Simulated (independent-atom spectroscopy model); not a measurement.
Model calculation of the refractive index n = 1 − δ + i β from Henke atomic scattering factors, independent atoms; the tables cover 30 eV to 30 keV.

The intended calculation: Tb₂Pt₂O₇, density 10.201 g/cm³, photon energy 12398.4 eV.

Q: This was typed. What does the program do?

```yaml
formula: Tb2Pt2O7
density: 10201   # g/cm3
photon_energy: 12398.4   # eV
```

A: It runs and returns δ = 1.095e-02, β = 1.120e-03. The density was typed in kg/m³, 1000 times too large, and δ and β scale with it. The sound input gives δ = 1.095e-05 and β = 1.120e-06.
